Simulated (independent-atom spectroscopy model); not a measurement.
Calculated for a thin film: kinematic factor at the mean atomic weight, Rutherford cross section in the laboratory frame with L'Ecuyer screening, area = atoms × cross section. Energy loss, isotope splitting and nuclear resonances are left out, resolution is ideal, and atoms about as light as the ion give no peak. Conditions: 2 MeV ⁴He ions, scattering angle 150°.

Question: Which composition gives this spectrum?

| energy (keV) | relative intensity |
| --- | --- |
| 1170 | 2.8 |
| 1581 | 12.5 |
| 1703 | 100.0 |

In this model the signal per atom, relative to the largest, is 0.113 for the peak at 1170, 0.500 for the peak at 1581, 1.00 for the peak at 1703.

A. Nb₂SiCu
B. Nb₄SiCu
C. Nb₅Si₄Cu₄
D. Nb₂Si₃Cu

Answer: B. Assignments: 1170 Si, 1581 Cu, 1703 Nb. Intensity over signal per atom gives Si 2.8/0.113 ≈ 25, Cu 12.5/0.500 ≈ 25, Nb 100.0/1.00 ≈ 100, in the ratio 1 : 1 : 4.
